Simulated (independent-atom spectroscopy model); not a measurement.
## V₄GaSe₈: microprobe k-ratios

Material: V₄GaSe₈, density 5.775 g/cm³ (from a cell in the Crystallography Open Database). k-ratios are calculated against notional pure-element standards by Monte Carlo with 8000 tracks; absorption is included, secondary fluorescence is not, and H to Be give no line.

Input settings:

```yaml
task: "epma"
elements: ["V", "Ga", "Se"]
counts: [4, 1, 8]
density: 5.775   # g/cm^3
beam_energy: 25.0   # keV
take_off_angle: 40   # deg
```

Beam 25 keV at normal incidence, take-off angle 40°.

```
 line  mass share (%)  k-ratio  k / mass fraction  escaping fraction  mean depth (nm)
 V Kα            22.5    0.217               0.96               0.87              680
Ga Kα             7.7   0.0771               1.00               0.96              570
Se Lα            69.8    0.475               0.68               0.37              770
```

Run: 1.2 s of CPU time on 1 thread of Intel(R) Xeon(R) Processor @ 2.60GHz (shared host), peak memory 0.87 GiB. The time includes the standards where they had not yet been cached.
